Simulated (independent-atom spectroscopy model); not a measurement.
Calculated core-loss signals from Born partial cross sections, each subshell integrated from its own tabulated edge; fine structure, white lines and giant resonances are missing. Listed are K, p, d and f edges from 35 to 3200 eV; where a pair is split by more than 0.35 of the window only the lower edge is given, and overlap of windows is ignored. Conditions: 80 keV beam, collection semi-angle 10 mrad, window 50 eV.

Q: Every element of the compound shows at least one peak. Which elements are present, and in what ratio?

```
edge (eV)  relative intensity
       47                10.8
      112               100.0
      639                0.50
```

In this model the signal per atom, relative to the largest, is 1.00 for the peak at 47, 0.770 for the peak at 112.

A: MnBe₁₂. Assignments: 47 Mn M2,3, 112 Be K, 639 Mn L2,3. Intensity over signal per atom gives Mn 10.8/1.00 ≈ 11, Be 100.0/0.770 ≈ 130, in the ratio 1 : 12.
